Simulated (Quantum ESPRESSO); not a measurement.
**How field gradients follow strain in MgH₄(ClO)₂ (C2/m)**

```
CELL_PARAMETERS angstrom
      4.02557    -4.24077     0.00000
      4.02557     4.24077     0.00000
     -0.96167     0.00000     3.57600
ATOMIC_POSITIONS crystal
  Mg 0.00000 0.00000 0.00000
  H  0.59904 0.22006 0.85112
  H  0.40096 0.77994 0.14888
  H  0.77994 0.40096 0.14888
  H  0.22006 0.59904 0.85112
  Cl 0.77324 0.77324 0.38251
  Cl 0.22676 0.22676 0.61749
  O  0.75890 0.24110 0.00000
  O  0.24110 0.75890 0.00000
```
Geometry: a computed entry of the Materials Project; it was not checked against measured cells. It is MgH4(ClO)2 in C2/m; whether this form has been observed was not checked. Stability against distortions was not tested. Forces on the atoms reach 0.15 eV/Å at this level.

Isotropic strain: all lattice vectors are scaled together, so the volume changes by about three times as much; fractional positions kept.

Method: field gradients by the PAW reconstruction of the field gradient on a scalar-relativistic PBE ground state (a modified build of Quantum ESPRESSO, JTH datasets), 30 Ha, k-mesh 4×4×6 through Γ. Values are those of the named site's first atom. Cores are frozen. Against all-electron runs on small test molecules, this scheme's |Vzz| missed by −3 to +1 % on H, −3 to −9 % on Cl, −2 to +6 % on O. Mg had no test against all-electron runs.

Unchanged cell: Vzz Mg (a.u.) = -0.241, Vzz H (a.u.) = 0.360, Vzz Cl (a.u.) = -0.342, Vzz O (a.u.) = -1.590.

Question: How do these values move along the path (lattice scale factor: 0.98, 1.02)?

Answer: 
```json
[
 {"lattice scale factor": "0.98", "Vzz Mg (a.u.)": "-0.269", "Vzz H (a.u.)": "0.416", "Vzz Cl (a.u.)": "-0.315", "Vzz O (a.u.)": "-1.531"},
 {"lattice scale factor": "1", "Vzz Mg (a.u.)": "-0.241", "Vzz H (a.u.)": "0.360", "Vzz Cl (a.u.)": "-0.342", "Vzz O (a.u.)": "-1.590"},
 {"lattice scale factor": "1.02", "Vzz Mg (a.u.)": "-0.216", "Vzz H (a.u.)": "0.312", "Vzz Cl (a.u.)": "-0.367", "Vzz O (a.u.)": "-1.648"}
]
```
